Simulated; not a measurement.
Data:

FeBiO₃:
```cif
data_Bi2Fe2O6
_chemical_formula_sum 'Fe2 Bi2 O6'
_space_group_name_H-M_alt 'P 1'
_space_group_IT_number 1
_cell_length_a 5.69356
_cell_length_b 5.69356
_cell_length_c 5.69356
_cell_angle_alpha 59.152
_cell_angle_beta 59.152
_cell_angle_gamma 59.152
loop_
_space_group_symop_operation_xyz
  'x, y, z'
loop_
_atom_site_label
_atom_site_type_symbol
_atom_site_fract_x
_atom_site_fract_y
_atom_site_fract_z
_atom_site_occupancy
Fe1 Fe 0.77725 0.77725 0.77725 1
Fe2 Fe 0.27725 0.27725 0.27725 1
Bi1 Bi 0.49999 0.49999 0.49999 1
Bi2 Bi 0.99999 0.99999 0.99999 1
O1 O 0.56456 0.11312 0.96815 1
O2 O 0.11312 0.96815 0.56456 1
O3 O 0.96815 0.56456 0.11312 1
O4 O 0.46814 0.61312 0.06456 1
O5 O 0.06456 0.46814 0.61312 1
O6 O 0.61312 0.06456 0.46814 1
```
The run is spin-polarised.

This is the PBE-relaxed structure.

Q: All from PBE in a plane-wave PAW code, unless another level is named. Predict the magnetic order.

A: antiferromagnetic.

Space group R3c. Symmetry was held in the PBE relaxation, as lowered by the spin order. Spin order of the final state: antiferromagnetic, chosen from 4 collinear starts compared before the relaxation (ties went to the first, and starts can fall back to one state), not a proven ground state. Textbook magnetic order: antiferromagnetic. No Hubbard U is applied. Spin–orbit coupling is left out wherever it is not named.

Potentials: the earlier of the program's two PAW sets.
